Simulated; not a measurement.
Input file for the program:

Input:
```yaml
crystal:
  lattice:
    - [4.6801208072, 0.0, 0.0]
    - [-2.3400604036, 4.0531035119, 0.0]
    - [0.0, 0.0, 4.2974208596]
  atoms:
    - { symbol: Fe, position: [0.6774584525, 0.6774584525, 0.0] }
    - { symbol: Fe, position: [0.0, 0.6774584525, 0.5] }
    - { symbol: Fe, position: [0.3225415475, 0.0, 0.0] }
    - { symbol: Fe, position: [0.3225415475, 0.3225415475, 0.5] }
    - { symbol: Fe, position: [0.0, 0.3225415475, 0.0] }
    - { symbol: Fe, position: [0.6774584525, 0.0, 0.5] }
    - { symbol: N, position: [0.6666666667, 0.3333333333, 0.25] }
    - { symbol: N, position: [0.3333333333, 0.6666666667, 0.75] }
kpoints:
  mp_grid: { grid: [10, 10, 10] }
  band_path:
    path:
      - [[0.0, 0.0, 0.0], [0.5, 0.0, 0.0], [0.3333333333, 0.3333333333, 0.0], [0.0, 0.0, 0.0], [0.0, 0.0, 0.5], [0.5, 0.0, 0.5], [0.3333333333, 0.3333333333, 0.5], [0.0, 0.0, 0.5]]  # Γ-M-K-Γ-A-L-H-A
      - [[0.5, 0.0, 0.5], [0.5, 0.0, 0.0]]  # L-M
      - [[0.3333333333, 0.3333333333, 0.5], [0.3333333333, 0.3333333333, 0.0]]  # H-K
    npoints: 12
hamiltonian:
  xc: r2scan
  pseudopotentials: { kind: paw }
magnetization: { spin_polarized: true }
scf:
  n_extra_bands: 24
  convergence: { dr2_threshold: 0.0000000001 }
  occupations: { method: gaussian, width: 0.05 }
checkpoint: { write: metal.run }
output:
  forces: true
  stress: true
  eigenvalues: true
  cutoff_correction: 700 eV
  dos:
    e_range: [-15.0, 12.0]
    de: 0.05
    nscf_kmesh: { grid: [15, 15, 15] }
    projected: { site_lists: { cell: [Fe, N] } }
```

Output (shortened):

```
Pseudopotential: Fe, paw, valence charge 16
Pseudopotential: N, paw, valence charge 5
Functional definition: r2SCAN
Crystal: 8 atoms, lattice volume = 81.518 Å³
Basis set: ecut = 500 eV, 2085 PW (Γ), exchange–correlation on 144×144×128 points (64 copies of the dense FFT grid, shifted against one another)
Bands: 77, of which v1, the nominal top of the filled ones, is band 53 counted from 1 (52 counted from 0)
Symmetry: 12 space group operations
Space group: P6322 (ITA 182), of the structure as read, at distance tolerance 4.3e-5 Å
k-points: 84 of 1000 (time reversal used)
SCF iter   1: F=—  HF=-27673.138401 eV  |F-HF|=—  |Δ(HF+E_count)|=         —  Δρ=5.04e-2 (↑5.04e-2 ↓4.21e-2)  dr2=3.95e0  dr2_τ=4.38e-2  dr2_m=9.96e-1  M=13.877 μB ∫|m|=14.849 μB  β_m=1.00  ethr=3.10e-3  ⟨swp⟩=5.4  Hψ=43955  notcnv=0  defer=11
Mixer restart at iter 1: flushing history
preconditioner: auto → Kerker (q_TF=auto, 2.850 Å⁻¹)
spin=Collinear: Kerker preconditioning applied to the charge; magnetization (m = ρ↑ − ρ↓) channel mixes plain (no charge-response kernel on spin).
SCF iter   2: F=—  HF=-27677.175778 eV  |F-HF|=—  |Δ(HF+E_count)|=    4.04e0  Δρ=2.21e-2 (↑2.21e-2 ↓1.91e-2)  dr2=1.75e0  dr2_τ=9.12e-3  dr2_m=6.11e-2  M=13.752 μB ∫|m|=15.307 μB  β_m=1.00  ethr=3.10e-3  ⟨swp⟩=2.0  Hψ=17099  notcnv=0  defer=1858  κ⁻¹=1.0e0(r=1)
SCF iter   3: F=—  HF=-27681.784650 eV  |F-HF|=—  |Δ(HF+E_count)|=    4.61e0  Δρ=1.06e-2 (↑9.71e-3 ↓1.06e-2)  dr2=4.50e-1  dr2_τ=4.66e-3  dr2_m=4.52e-3  M=13.824 μB ∫|m|=15.585 μB  β_m=1.00  ethr=1.65e-3  ⟨swp⟩=2.4  Hψ=16267  notcnv=0  defer=1858  κ⁻¹=9.0e-2(r=2)
SCF iter   4: F=—  HF=-27683.878791 eV  |F-HF|=—  |Δ(HF+E_count)|=    2.09e0  Δρ=8.98e-3 (↑8.98e-3 ↓7.87e-3)  dr2=2.52e-1  dr2_τ=1.61e-3  dr2_m=9.40e-4  M=13.963 μB ∫|m|=15.622 μB  β_m=1.00  ethr=4.24e-4  ⟨swp⟩=2.3  Hψ=17325  notcnv=0  defer=1836  κ⁻¹=1.0e-2(r=3)
SCF iter   5: F=—  HF=-27684.551808 eV  |F-HF|=—  |Δ(HF+E_count)|=         —  Δρ=8.83e-3 (↑8.83e-3 ↓7.03e-3)  dr2=1.30e-1  dr2_τ=1.17e-3  dr2_m=2.24e-2  M=14.275 μB ∫|m|=15.858 μB  β_m=1.00  ethr=2.38e-4  ⟨swp⟩=2.0  Hψ=19995  notcnv=0  defer=1836
Mixer restart at iter 5: flushing history
SCF iter   6: F=—  HF=-27684.708497 eV  |F-HF|=—  |Δ(HF+E_count)|=   1.57e-1  Δρ=6.52e-3 (↑6.52e-3 ↓5.14e-3)  dr2=1.06e-1  dr2_τ=5.89e-4  dr2_m=5.38e-3  M=14.407 μB ∫|m|=15.981 μB  β_m=1.00  ethr=1.23e-4  ⟨swp⟩=2.0  Hψ=14894  notcnv=0  defer=1836  κ⁻¹=1.0e0(r=1)
SCF iter   7: F=—  HF=-27684.908453 eV  |F-HF|=—  |Δ(HF+E_count)|=   2.00e-1  Δρ=3.68e-3 (↑3.68e-3 ↓3.66e-3)  dr2=5.76e-2  dr2_τ=1.84e-4  dr2_m=2.09e-4  M=14.602 μB ∫|m|=16.147 μB  β_m=1.00  ethr=1.00e-4  ⟨swp⟩=2.0  Hψ=20000  notcnv=0  defer=1836  κ⁻¹=4.3e-2(r=2)
SCF iter   8: F=—  HF=-27684.917902 eV  |F-HF|=—  |Δ(HF+E_count)|=   9.45e-3  Δρ=1.69e-3 (↑1.69e-3 ↓1.55e-3)  dr2=7.45e-3  dr2_τ=9.79e-5  dr2_m=3.42e-4  M=14.672 μB ∫|m|=16.206 μB  β_m=1.00  ethr=5.43e-5  ⟨swp⟩=2.1  Hψ=26127  notcnv=0  defer=1802  κ⁻¹=3.2e-3(r=3)
SCF iter  25: F=-27684.944717 eV  HF=-27684.944717 eV  |F-HF|=1.46e-11  |Δ(HF+E_count)|=  4.37e-11  Δρ=1.08e-7 (↑6.68e-8 ↓1.08e-7)  dr2=8.41e-12  dr2_τ=1.80e-13  dr2_m=1.24e-12  M=14.585 μB ∫|m|=16.151 μB  ethr=1.00e-12  ⟨swp⟩=9.0  Hψ=61309  notcnv=0
SCF 1 converged in 25 iterations: F = -27684.944717 eV  dr2 = 8.41e-12
Stability not checked (another_mixer)
NSCF: frozen V_eff on 111 k-points
NSCF: frozen V_eff on 216 k-points
SCF converged after 25 iterations
Magnetization: 14.5851 μB (60.2925 up, 45.7075 down)
Absolute magnetization: 16.1532 μB (∫|ρ↑−ρ↓|, with the PAW one-centre terms)
Spin contamination: 0.4418 ħ² per cell (⟨S²⟩ above its minimum at these occupations)
Per-site moments (μB) at R_I (Å): [(2.3913583238170975, 0.7901618605649842), (2.391358323817098, 0.790161860564984), (2.3913583238170957, 0.7901618605649839), (2.3913583238170957, 0.7901618605649842), (2.391358323817096, 0.7901618605649838), …
Free energy (F): -27684.944717 eV
Harris-Foulkes:  -27684.944717 eV  (|F-HF|=1.46e-11)
Internal energy: -27684.938987 eV  (E = F + TS)
E sigma→0 (E₀):  -27684.941852 eV
Entropy (-TS):   -0.005730 eV (-0.716 meV/atom)
Estimated correction to a cutoff of 700 eV: -0.021923 eV
Fermi energy:    17.995683 eV
--- Per-component energies (eV) ---
  E_band       = -1459.851641
  E_kinetic    = 2358.799749
  E_local      = -13328.760901  (includes V_loc(G=0)·N_el)
  E_nonlocal   = 1429.771759
  E_hartree    = 5567.757117
  E_xc         = -796.763365
  E_vxc        = -1174.783160  (∫ρ·V_xc dr)
  E_paw        = -8528.814830  (= ΣΔE_a)
  E_vpaw       = -1962.323736  (= ΣTr[D̂ρ^β])
  E_aug_tail   = 0.001738  (compensation charges beyond the density's cutoff)
  E_vtau       = 81.929054  (kinetic-family band-sum trace: ∫τ·v_τ [+ j·A + Jᵃ·Aᵃ] dr)
  E_ewald      = -14385.134277
  E_core_change = -1.795979  (= ΣΔE_core)
  E_smearing   = -0.005730  (= −TS)
  E_closure    =  0.000000  (closes the sum)
  Σ components = -27684.944717   (vs F -27684.944717, Δ=0.00e0)
  [band-id]    e_kinetic+e_local+e_nonlocal+2·e_hartree+e_vxc+e_vpaw+e_augmentation_tail+e_vtau = -1459.851261   (vs E_band -1459.851641, Δ=3.80e-4)
--- Forces (eV/Å), atoms counted from 1 ---
  atom   1  Fe    -0.00168040    -0.00291054     0.00000000
  atom   2  Fe     0.00168040    -0.00291054     0.00000000
  atom   3  Fe     0.00336080     0.00000000     0.00000000
  atom   4  Fe     0.00168040     0.00291054     0.00000000
  atom   5  Fe    -0.00168040     0.00291054     0.00000000
  atom   6  Fe    -0.00336080     0.00000000     0.00000000
  atom   7  N      0.00000000     0.00000000     0.00000000
  atom   8  N      0.00000000     0.00000000     0.00000000
  max |Σ_I F_I| component: 1.07e-16 eV/Å
--- Stress (GPa, compression-positive) ---
        0.029568       0.000000       0.000000
        0.000000       0.029568       0.000000
        0.000000       0.000000       0.018793
  P = ⅓ Tr σ = 0.0260 GPa (0.260 kbar)
--- Band table (eV; the first three rows and the last of 168) ---
  k-point 0 ↑: bands = ["-74.7671", "-74.7284", "-74.7266", "-74.7266", "-74.7218", "-74.7218", "-39.6858", "-39.5767", "-39.5767", "-39.5581", "-39.5581", "-39.5245", "-39.4830", "-39.4555", "-39.4076", "-39.3926", "-39.3926", "-39.3788", "-39.3788", …
  k-point 1 ↑: bands = ["-74.7662", "-74.7293", "-74.7266", "-74.7263", "-74.7220", "-74.7218", "-39.6811", "-39.5971", "-39.5795", "-39.5558", "-39.5382", "-39.5277", "-39.4812", "-39.4522", "-39.4124", "-39.4094", "-39.3984", "-39.3735", "-39.3610", …
  k-point 2 ↑: bands = ["-74.7634", "-74.7321", "-74.7263", "-74.7259", "-74.7225", "-74.7220", "-39.6679", "-39.6148", "-39.6001", "-39.5374", "-39.5366", "-39.5217", "-39.4760", "-39.4424", "-39.4297", "-39.4169", "-39.4143", "-39.3588", "-39.3475", …
  k-point 83 ↓: bands = ["-70.8554", "-70.8554", "-70.8488", "-70.8488", "-70.8475", "-70.8475", "-35.9878", "-35.9878", "-35.8634", "-35.8634", "-35.8369", "-35.8369", "-35.5928", "-35.5928", "-35.5251", "-35.5251", "-35.4781", "-35.4781", "-35.4284", …
```

Cost: around 19 core-minutes (rough) on shared cores.

Space group P6_322. The first step of the workflow began from a Materials Project structure, measured or hypothetical; the Crystallography Open Database files this formula in space group No. 182, but the cells were not matched. Its standing as an ambient phase is unchecked. The cell was relaxed with r²SCAN under the symmetry of its start; its stability against distortions is not shown here. The run started spin-polarised, from site moments that are left out of the input above. The final state is ferromagnetic, chosen from 5 collinear starts compared on coarse meshes (ties went to the first, and starts can fall back to one state), not a proven ground state. Other orbital occupations within this spin state were not tried. No Hubbard U is applied. For itinerant 3d metals, meta-GGAs of the SCAN family and hybrids are commonly reported to give too large moments.

Potentials: the later of the program's two PAW sets.

The program is a plane-wave DFT code.
